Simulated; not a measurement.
# K3Ba2Ir2: a bulk modulus from differences

The cell was found from a proposed guess, not taken from experiment.

Theory: DFT PBE, scalar-relativistic, plane waves, PAW. Plane waves to 420 eV, a 12×12×2 mesh through Γ for the 7-atom cell and 0.10 eV Gaussian smearing; no spin polarisation.

```cif
data_structure
_symmetry_space_group_name_H-M 'P-3m1'
_symmetry_Int_Tables_number 164
_cell_length_a 4.4546
_cell_length_b 4.4546
_cell_length_c 20.5413
_cell_angle_alpha 90.000
_cell_angle_beta 90.000
_cell_angle_gamma 120.000
_cell_volume 352.99
loop_
_atom_site_label
_atom_site_type_symbol
_atom_site_symmetry_multiplicity
_atom_site_Wyckoff_symbol
_atom_site_fract_x
_atom_site_fract_y
_atom_site_fract_z
_atom_site_occupancy
K1 K 2 d 0.33333 0.66667 0.69220 1
K2 K 1 b 0.00000 0.00000 0.50000 1
Ba1 Ba 2 c 0.00000 0.00000 0.10041 1
Ir1 Ir 2 d 0.33333 0.66667 0.99997 1
```

The cell was set to several volumes, with shape and atoms relaxed at each where symmetry leaves them free. Pressure is positive in compression, and energies count from the lowest row. No row has a gap on its mesh.

```tsv
row	V (Å³/atom)	P (GPa)	ΔE (meV/atom)
1	44.377	1.52	25.4
2	45.889	?	?
3	47.402	0.63	5.5
4	48.915	0.28	1.3
5	50.428	0.00	0.0
6	51.941	-0.23	1.2
7	53.454	-0.41	4.3
8	55.471	-0.60	10.9
```

Question: Find B = −V·ΔP/ΔV from rows 4 and 6 and from rows 1 and 3, and from the two its slope B′ and its value B0 at zero pressure.

Answer: Rows 4 and 6 give −(48.915 + 51.941)/2 × (-0.23 − (0.28))/(51.941 − 48.915) = 8.5 GPa at a mean pressure of 0.03 GPa. Rows 1 and 3 give −(44.377 + 47.402)/2 × (0.63 − (1.52))/(47.402 − 44.377) = 13.5 GPa at a mean pressure of 1.07 GPa. So B′ = (13.5 − 8.5)/(1.07 − (0.03)) = 4.81 and B0 = 8.5 − 4.81 × (0.03) = 8.4 GPa. A third-order Birch–Murnaghan fit to all the energies gives B0 = 8.5 GPa and B′ = 5.6.

Question: Estimate the pressure and energy of row 2.

Answer: From row 5, V0 = 50.428 × (1 + (0.00)/8.4) = 50.428 Å³/atom. Murnaghan's form P = (B0/B′)·[(V0/V)^B′ − 1] gives (8.4/4.81) × [(50.428/45.889)^4.81 − 1] = 1.00 GPa; the computed pressure is 1.04 GPa, so the estimate is off by -0.04 GPa. The work of compression from row 3, with the mean of the two pressures, gives ΔE = 5.5 + (1.00 + 0.63)/2 × (47.402 − 45.889)/160.2 × 1000 = 13.2 meV/atom (1 eV/Å³ = 160.2 GPa); the computed value is 13.3 meV/atom.

These runs have no spin–orbit coupling, which can matter for Ir. All volumes keep the k mesh of the relaxed cell. A later test with randomly moved atoms came back to the same energy, though modes that don't fit the test's cell weren't probed.

Run times: 9 of the runs behind this (inputs of 7 atoms; 1 unconverged or failed) lasted 2.1 to 4 min of wall time each (median 2.8 min), on one thread of Arm Neoverse V2. Of these: PBE fixed-volume relaxation (7 runs), 2.4 to 3.5 min each; PBE cell relaxation, 4 min. Launch command: `dft run input.yaml --threads 1 --pin off --max-ram 2560MiB --backend cpu --events-out ev --progress --plain --runs-dir out`. Each time covers all that its run computed. The hosts were shared, and the program was a development build.
